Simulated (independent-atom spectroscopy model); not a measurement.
TlCdBr₃: electron backscattering and penetration

Material: TlCdBr₃, density 6.037 g/cm³ (from a DFT-relaxed cell). Monte Carlo simulation with 6000 electron tracks, free-atom Dirac elastic cross sections and the Joy-Luo stopping power; no straggling, secondaries or channelling.

Beam tilt 60° from the normal.

| beam (keV) | backscatter coefficient | mean exit energy / beam energy | depth holding 99 % of tracks (nm) | median deposition depth (nm) | radius holding 90 % of exits (nm) |
| --- | --- | --- | --- | --- | --- |
| 2 | 0.54 | 0.74 | 48 | 10 | 28 |
| 20 | 0.59 | 0.82 | 1500 | 370 | 810 |
| 30 | 0.60 | 0.82 | 2800 | 740 | 1600 |

Run: 1.2 s of CPU time on 1 thread of Intel(R) Xeon(R) Processor @ 2.60GHz (shared host), peak memory 0.87 GiB.
